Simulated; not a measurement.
Polymorphs of LiSn2

Theory: DFT PBE, scalar-relativistic, plane waves, PAW. Settings: cutoff 420 eV, Γ-centred meshes spaced at most about 0.3 Å⁻¹, and about 0.25 Å⁻¹ or finer for metals (2π included), Gaussian smearing. No spin polarisation.

The zero of energy is the elements' standard structures at the same level; no fitted shifts are applied. The references include grey tin.

These are static total energies at zero pressure. Only the structures computed here compete, so a lower one can exist. The k mesh leaves some 4 meV/atom of noise in the energy of each metallic cell.

Invented guesses were relaxed alike, and ends that match in structure were merged. ΔE counts from the first row. Coordination counts all near atoms (those within 1.25 times the shortest distance at each site; a plus sign parts nearer from farther groups). The ends were matched against large subsets of the Crystallography Open Database and the Materials Project, so a missing match doesn't prove that a structure is unreported.

| # | reached from | type and space group | atoms | Å³/atom | coordination | ΔE (meV/atom) | gap on mesh (eV) | in databases |
| --- | --- | --- | --- | --- | --- | --- | --- | --- |
| 1 | a relaxed cell, shaken at random and relaxed again | Cmmm (No. 65) | 3 | 24.6 | Li 10+4, Sn 9 | 0 | 0.00 | no match |
| 2 | MoSi2 (C11b) type (I4/mmm) | MoSi2 (C11b), I4/mmm (No. 139) | 3 | 24.5 | Li 10, Sn 10 | 5 | 0.00 | no match |
| 3 | MgB2 type (P6/mmm) | P6/mmm (No. 191) | 3 | 24.9 | Li 14, Sn 11 | 7 | 0.00 | no match |
| 4 | 3R molybdenite type (R3m) | 3R molybdenite, R3m (No. 160) | 3 | 24.2 | Li 6+6, Sn 12 | 53 | 0.00 | no match |
| 5 | cubic Laves (C15) type (Fd-3m) | cubic Laves (C15), Fd-3m (No. 227) | 6 | 28.4 | Li 16, Sn 6+6 | 122 | 0.00 | no match |

The first two are tied within the noise. The first: Space group Cmmm (No. 65), orthorhombic, a = 4.643 Å, b = 10.056 Å, c = 3.162 Å. Around Li lie 2 Li at 3.16 Å, 8 Sn at 3.20 Å and 4 Sn at 3.83 Å; Sn has 5 Sn at 3.03–3.16 Å, 4 Li at 3.20 Å and 2 Li at 3.83 Å. Its energy over the elements is −0.17 eV/atom. Whether it is stable depends on the other phases of the system, which aren't compared here. An observed structure of this formula, if there is one, may be missing.

Space group Cmmm (No. 65). a = 4.643 Å, b = 10.056 Å, c = 3.162 Å, α = 90.00°, β = 90.00°, γ = 90.00°
| atom | site | symmetry | x | y | z |
| --- | --- | --- | --- | --- | --- |
| Li | 2d | mmm | 0.0000 | 0.0000 | 0.5000 |
| Sn | 4i | m2m | 0.5000 | 0.1531 | 0.0000 |

The second: Space group I4/mmm (No. 139), tetragonal, a = 3.984 Å, c = 9.250 Å. Li is surrounded by 2 Sn at 3.03 Å, 8 Sn at 3.24 Å and 4 Li at 3.98 Å; Sn has 1 Li at 3.03 Å, 5 Sn at 3.16–3.19 Å, 4 Li at 3.24 Å and 4 Sn at 3.98 Å. Counting all near atoms, the first has Li 10+4, Sn 9 and the second has Li 10, Sn 10. Shaken at random and relaxed again, row 3 falls into row 1, 7 meV/atom lower, so it is a saddle point or a shallow minimum. Cells without such a test can be saddle points.

```xyz
3
Lattice="-1.9918 1.9918 4.6249 1.9918 -1.9918 4.6249 1.9918 1.9918 -4.6249" Properties=species:S:1:pos:R:3 pbc="T T T"
Li    0.0000    0.0000    0.0000
Sn    0.0000    0.0000    6.2176
Sn    0.0000    0.0000    3.0322
```
